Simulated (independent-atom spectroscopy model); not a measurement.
X-ray reflectivity of GaP / MgO

Calculated: specular X-ray reflectivity by Parratt recursion with Névot-Croce roughness and Henke factors; no beam divergence or background; θ is the grazing angle of incidence, not 2θ. Photon energy 8047.8 eV; layers from the top.

| layer | density (g/cm³) | thickness (nm) | roughness of its top (nm) |
| --- | --- | --- | --- |
| GaP | 3.8 | 53.3 | 0.11 |
| MgO | 3.58 | substrate | 0.81 |

| θ (°) | log₁₀ R |
| --- | --- |
| 0.07 | -0.01 |
| 0.09 | -0.01 |
| 0.11 | -0.01 |
| 0.13 | -0.01 |
| 0.15 | -0.02 |
| 0.17 | -0.02 |
| 0.19 | -0.02 |
| 0.21 | -0.03 |
| 0.23 | -0.04 |
| 0.25 | -0.06 |
| 0.27 | -0.31 |
| 0.29 | -0.78 |
| 0.31 | -0.91 |
| 0.33 | -1.21 |
| 0.35 | -1.32 |
| 0.37 | -1.44 |
| 0.39 | -1.66 |
| 0.41 | -1.71 |
| 0.43 | -1.79 |
| 0.45 | -1.97 |
| 0.47 | -2.03 |
| 0.49 | -2.07 |
| 0.51 | -2.20 |
| 0.53 | -2.31 |
| 0.55 | -2.32 |
| 0.57 | -2.39 |
| 0.59 | -2.52 |
| 0.61 | -2.57 |
| 0.63 | -2.58 |
| 0.65 | -2.66 |
| 0.67 | -2.77 |
| 0.69 | -2.79 |
| 0.71 | -2.80 |
| 0.73 | -2.89 |
| 0.75 | -2.98 |
| 0.77 | -2.99 |
| 0.79 | -3.01 |
| 0.81 | -3.09 |
| 0.83 | -3.16 |
| 0.85 | -3.17 |
| 0.87 | -3.19 |
| 0.89 | -3.27 |
| 0.91 | -3.33 |
| 0.93 | -3.33 |
| 0.95 | -3.35 |
| 0.97 | -3.43 |
| 0.99 | -3.48 |
| 1.01 | -3.48 |
| 1.03 | -3.50 |
| 1.05 | -3.57 |

The reflectivity stays below one half from 0.27° on. Away from its ends the grid shows no minima deeper than 0.02 in log₁₀ R, and log₁₀ R is -3.6 at 1.05°.
